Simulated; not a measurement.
CdS (wurtzite, P6_3mc) at seven volumes, the unnamed program at the PBE level (PAW), shape and atoms relaxed at each. One row is withheld.

```json
[
 {"V (Å³/atom)": "23.693", "P (GPa)": "?", "gap on the k-mesh (eV)": "?"},
 {"V (Å³/atom)": "24.475", "P (GPa)": "3.79", "gap on the k-mesh (eV)": "1.26"},
 {"V (Å³/atom)": "25.256", "P (GPa)": "1.74", "gap on the k-mesh (eV)": "1.18"},
 {"V (Å³/atom)": "26.037", "P (GPa)": "0.00", "gap on the k-mesh (eV)": "1.11"},
 {"V (Å³/atom)": "26.818", "P (GPa)": "-1.47", "gap on the k-mesh (eV)": "1.04"},
 {"V (Å³/atom)": "27.599", "P (GPa)": "-2.72", "gap on the k-mesh (eV)": "0.97"},
 {"V (Å³/atom)": "28.380", "P (GPa)": "-3.77", "gap on the k-mesh (eV)": "0.91"}
]
```

**Question.** Fit the shown pressures and predict the withheld one.

**Answer.** P = (3/2)B₀(x^(7/2) − x^(5/2))[1 + (3/4)(B′ − 4)(x − 1)] with x = (V₀/V)^(2/3). Least squares on the six rows gives V₀ = 26.037 Å³/atom, B₀ = 53.2 GPa, B′ = 4.55. At V = 23.693, x = 1.0649 and P = 6.22 GPa. The run itself gave 6.23 GPa.

**Question.** Do the same for the gap.

**Answer.** A parabola in y = ln(V/V₀) gives E_g = 1.11 + (-2.4)y + (1)y² eV; at y = -0.0943 that is 1.34 eV. The run gave 1.33 eV.

The PBE relaxation kept the symmetry of its start; phonons on a q-mesh show no instability. Scalar-relativistic: spin–orbit coupling is off unless named, which matters more the heavier the elements.

Potentials: the later of the program's two PAW sets.
